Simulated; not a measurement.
**fluorite-structured RaH₂**

Computed with an electronic-structure code (plane waves, PAW, 600 eV cutoff): LDA, scalar-relativistic, no spin polarisation, Γ-centred 8×8×8 mesh, 0.05 eV Gaussian smearing. The datasets are the program's generated set soft_2.

```
Ra H
1.0
     0.00000    3.19800    3.19800
     3.19800    0.00000    3.19800
     3.19800    3.19800    0.00000
Ra H
1 2
Direct
  0.00000 0.00000 0.00000
  0.25000 0.25000 0.25000
  0.75000 0.75000 0.75000
```

The cell came from substitution into a structure type; whether the compound takes it is for experiment to say.

The cell has space group Fm-3m (read at 0.01 Å). In it the stress is -0.04, -0.04, -0.04, 0.00, 0.00, 0.00 GPa and the largest force component 0.000 eV/Å. Each change below starts from this cell, without further relaxation. Stress is in GPa, positive in compression, in the order xx, yy, zz, yz, xz, xy; energies are counted from the cell above.

**Question.** What happens when atom 1 (Ra) is moved by 0.08 Å along y?

**Answer.** The energy changes by 6.9 meV per cell, and the force on it along the shift is -0.172 eV/Å (−F/u = 2.15 eV/Å²). Stress: 0.02, -0.03, 0.02, 0.00, 0.00, 0.00. The gap on the mesh goes from 1.13 eV to 1.14 eV.
| atom | Fx (eV/Å) | Fy | Fz |
| --- | --- | --- | --- |
| Ra1 | 0.000 | -0.172 | 0.000 |
| H2 | 0.000 | 0.086 | 0.000 |
| H3 | 0.000 | 0.086 | 0.000 |
In a harmonic crystal the energy would rise by −½F·u = ½ × 2.15 × 0.08² eV = 6.9 meV, which matches.

**Question.** A single strain component, atoms carried along, gave the stress -0.97, -0.42, -0.42, 0.00, 0.00, 0.00. Which component, and about how large?

**Answer.** An engineering strain of 2 % in xx; the energy changes by 4.1 meV per cell.

Semilocal functionals underestimate band gaps, commonly by a third or more. Scalar-relativistic only: spin–orbit splittings of the heavy atoms' levels are missing.

Cost: 3 timed runs behind this (LDA single point; inputs of 3 atoms) took 3.5 to 5.2 s of wall time each, on 4 threads (processor not recorded). The program was a development build.
